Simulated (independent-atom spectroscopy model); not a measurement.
# Angle-resolved photoemission from 0.34 nm Nb on SiC

Model calculation of the angle-resolved photoelectron peak ratio of a uniform film on a substrate, with effective attenuation lengths from TPP-2M inelastic mean free paths (nominal band gaps) corrected for elastic scattering by the single-scattering albedo, Dirac-Hartree-Slater cross sections, magic-angle geometry in the dipole approximation. Angles are from the surface normal. Film Nb (7.72 g/cm³) on SiC (3.21 g/cm³), photon energy 1486.7 eV, peaks Nb 3p3/2 (film) and C 1s (substrate).

Attenuation lengths: 1.66 nm for the film peak in the film, 1.76 nm for the substrate peak in the film and 2.32 nm in the substrate.

The ratio is R = R∞·[1 − exp(−d/(L_f cos θ))]/exp(−d/(L_s cos θ)), with L_f and L_s the first two lengths and R∞ = 4.184 the ratio of the bulk signals, which holds the third.

| emission angle (°) | film/substrate ratio |
| --- | --- |
| 0 | 0.938 |
| 10 | 0.954 |
| 20 | 1.00 |
| 30 | 1.10 |
| 40 | 1.26 |
| 45 | 1.38 |
| 50 | 1.54 |
| 55 | 1.76 |
